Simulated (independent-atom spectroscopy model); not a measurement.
# Ion backscattering of NaGdO₂

Material: NaGdO₂, density 6.17 g/cm³ (from a cell in the Crystallography Open Database). Simulated ion backscattering from a thin film (Rutherford cross sections with L'Ecuyer screening, mean atomic weights, no energy loss or resonances); ideal resolution, and atoms about as light as the ion give no peak.

Conditions: 2 MeV ⁴He ions, scattering angle 120°.

| energy (keV) | assignment | relative intensity | kinematic factor | cross section (b/sr) |
| --- | --- | --- | --- | --- |
| 927 | O | 2.9 | 0.4635 | 0.137 |
| 1179 | Na | 2.9 | 0.5896 | 0.269 |
| 1853 | Gd | 100.0 | 0.9265 | 9.31 |
